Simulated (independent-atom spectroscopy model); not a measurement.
**Angle-resolved photoemission from 2.4 nm CeO₂ on SrTiO₃**

Calculated: angle-resolved photoelectron peak ratio of a uniform film on a substrate, with effective attenuation lengths from TPP-2M inelastic mean free paths (nominal band gaps) corrected for elastic scattering by the single-scattering albedo, Dirac-Hartree-Slater cross sections, magic-angle geometry in the dipole approximation. Angles are from the surface normal. Film CeO₂ (6.38 g/cm³) on SrTiO₃ (5.12 g/cm³), photon energy 9251.7 eV, peaks Ce 2p3/2 (film) and Ti 1s (substrate).

Attenuation lengths: 4.41 nm for the film peak in the film, 5.24 nm for the substrate peak in the film and 5.83 nm in the substrate.

The ratio is R = R∞·[1 − exp(−d/(L_f cos θ))]/exp(−d/(L_s cos θ)), with L_f and L_s the first two lengths and R∞ = 2.303 the ratio of the bulk signals, which holds the third.

```csv
emission angle (°),film/substrate ratio
0,1.53
10,1.56
20,1.65
30,1.82
40,2.13
45,2.36
50,2.68
55,3.14
```
